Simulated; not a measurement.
## A decomposition energy, worked out: Sc2AlF3

The calculation used DFT PBE, scalar-relativistic, plane waves, PAW. All cells share a 420 eV cutoff and Γ-centred k meshes spaced at most about 0.3 Å⁻¹ (about 0.25 or finer for metals, 2π included). No spin polarisation.

Formation energies are uncorrected and refer to the elements' standard structures at the same level (F₂ as a molecule).

Temperature and zero-point effects are left out. No dispersion correction is applied, so the spacing and binding between layers, chains or molecules are poorly described (Sc2AlF3 P4mm).

A trial structure of Sc2AlF3 (reached from: MnAl2Cr3 type (P4mm); relaxed: space group P4mm (No. 99), a = 2.837 Å, c = 11.946 Å) has a formation energy of -2.238 eV/atom. At its composition the lowest mixture among the elements and 7 reference phases computed alike (others may be missing) consists of these:

| phase | source | ΔE_f (eV/atom) |
| --- | --- | --- |
| ScAl (Pm-3m) | Materials Project | -0.448 |
| ScF3 (Pm-3m) | Materials Project | -3.968 |

Question: Write the balanced decomposition and find its energy per atom, per formula unit and per mole of formula units.

Answer: Balancing Sc, Al and F gives Sc2AlF3 → ScAl + ScF3. The left side holds 6 atoms, and the products take 2/6 (ScAl) and 4/6 (ScF3) of them. The mixture therefore lies at 2/6 × (-0.448) + 4/6 × (-3.968) = -2.795 eV/atom. The reaction energy is -2.795 − (-2.238) = -0.557 eV/atom. Times 6 atoms that is -3.342 eV per Sc2AlF3, and times 96.485 it is -322 kJ per mole of Sc2AlF3. Decomposition is downhill, so the trial structure is unstable against this mixture.
